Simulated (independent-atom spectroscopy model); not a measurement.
## Ion backscattering of LaTaTiO₆

Material: LaTaTiO₆, density 6.344 g/cm³ (from a DFT-relaxed cell). Calculated for a thin film: kinematic factor at the mean atomic weight, Rutherford cross section in the laboratory frame with L'Ecuyer screening, area = atoms × cross section. Energy loss, isotope splitting and nuclear resonances are left out, resolution is ideal, and atoms about as light as the ion give no peak.

Conditions: 1.5 MeV ⁴He ions, scattering angle 150°.

```csv
energy (keV),assignment,relative intensity,kinematic factor,cross section (b/sr)
577,O,6.6,0.3848,0.151
1097,Ti,9.1,0.7314,1.26
1347,La,61.3,0.8980,8.46
1381,Ta,100.0,0.9207,13.8
```

Question: How do the shares of the listed intensity compare with the atomic fractions?

Answer: Ta: 56.5 % of the intensity, 11.1 % of the atoms; La: 34.6 % of the intensity, 11.1 % of the atoms; Ti: 5.2 % of the intensity, 11.1 % of the atoms; O: 3.7 % of the intensity, 66.7 % of the atoms. The Rutherford cross section grows roughly as Z².
